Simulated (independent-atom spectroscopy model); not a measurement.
Microprobe k-ratios of Ba₂ZnP₂

Material: Ba₂ZnP₂, density 4.723 g/cm³ (from a cell in the Crystallography Open Database). k-ratios are calculated against notional pure-element standards by Monte Carlo with 8000 tracks; absorption is included, secondary fluorescence is not, and H to Be give no line.

Input settings:

```yaml
task: "epma"
elements: ["Ba", "Zn", "P"]
counts: [2, 1, 2]
density: 4.723   # g/cm^3
beam_energy: 25.0   # keV
take_off_angle: 40   # deg
```

Beam 25 keV at normal incidence, take-off angle 40°.

| line | mass share (%) | k-ratio | k / mass fraction | escaping fraction | mean depth (nm) |
| --- | --- | --- | --- | --- | --- |
| Ba Lα | 68.3 | 0.647 | 0.95 | 0.83 | 820 |
| Zn Kα | 16.3 | 0.164 | 1.01 | 0.90 | 710 |
| P Kα | 15.4 | 0.0809 | 0.52 | 0.36 | 900 |

Run: 0.98 s of CPU time on 1 thread of Intel(R) Xeon(R) Processor @ 2.60GHz (shared host), peak memory 0.87 GiB. The time includes the standards where they had not yet been cached.
